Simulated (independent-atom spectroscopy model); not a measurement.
Photoelectron survey of K₂NiHgF₆

Material: K₂NiHgF₆, density 4.633 g/cm³ (from a DFT-relaxed cell). Peak areas are calculated for a homogeneous solid (computed cross sections, dipole angular factors, TPP-2M paths, tabulated binding energies of the elements, no chemical shifts). The TPP-2M gap parameter is set to 0, which shortens the paths if the solid is an insulator. Listed are full shells bound by more than 14 eV, with kinetic energy above 150 eV and area above 1 % of the strongest (a doublet is listed only if both partners pass the cuts on binding and kinetic energy, and then whole if its stronger partner passes 1 %); Auger lines and the 2s levels of N, O and F are left out, and shallow levels are bands in real solids.

Conditions: photon energy 1486.7 eV, 45° between source and analyser.

```tsv
binding energy (eV)	assignment	relative intensity
18.3	K 3p	4.8
34.8	K 3s	3.4
64.5	Hg 5p3/2	7.4
66.2	Ni 3p3/2	9.1
68.0	Ni 3p1/2	4.7
83.1	Hg 5p1/2	3.0
99.9	Hg 4f7/2	69.6
104.0	Hg 4f5/2	54.6
110.8	Ni 3s	5.1
127.0	Hg 5s	2.9
294.6	K 2p3/2	29.6
297.3	K 2p1/2	15.2
358.8	Hg 4d5/2	67.5
378.2	Hg 4d3/2	46.3
378.6	K 2s	22.3
576.6	Hg 4p3/2	28.2
680.2	Hg 4p1/2	9.0
685.4	F 1s	100.0
802.2	Hg 4s	6.9
852.7	Ni 2p3/2	48.9
870.0	Ni 2p1/2	24.9
1008.6	Ni 2s	13.6
```

Question: How do the shares of the listed intensity compare with the atomic fractions?

Answer: Hg: 51.2 % of the intensity, 10.0 % of the atoms; Ni: 18.4 % of the intensity, 10.0 % of the atoms; F: 17.3 % of the intensity, 60.0 % of the atoms; K: 13.0 % of the intensity, 20.0 % of the atoms. Subshell cross sections and mean free paths differ from peak to peak.
